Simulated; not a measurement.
Task: Each is relaxed and computed with plane-wave PAW r²SCAN. Which is the only one with a gap?
A) ZrB2, MoSi2 or CaC2 type
B) BAs, CsCl type
C) B2O3, P3_121 (B on 6c, O on 6c, O on 3a)
D) BP, rock salt

Result: C, B2O3, P3_121 (B on 6c, O on 6c, O on 3a). B2O3: gap 7.35 eV (indirect); BP: metal; BAs: metal; ZrB2: metal. Constructed cells (a structure type filled with these elements, in neither database checked): ZrB2, MoSi2 or CaC2 type. Typed or built starts, not in the databases checked: BP, rock salt; BAs, CsCl type. Not the usual ambient phase: BP, rock salt; BAs, CsCl type; ZrB2, MoSi2 or CaC2 type. Standing as an ambient phase not checked: B2O3, P3_121 (B on 6c, O on 6c, O on 3a). Unstable at this level: BAs, CsCl type. All cells were relaxed under the symmetry of their starts (and spin orders); stability against distortions was not tested throughout. Rows with no word on spin ran without spin polarisation. Spin–orbit coupling is left out wherever it is not named.

Potentials: the earlier of the program's two PAW sets. The files were generated under PBE; for other functionals the program regenerates the frozen cores, and for LDA and PBEsol the local potential too.
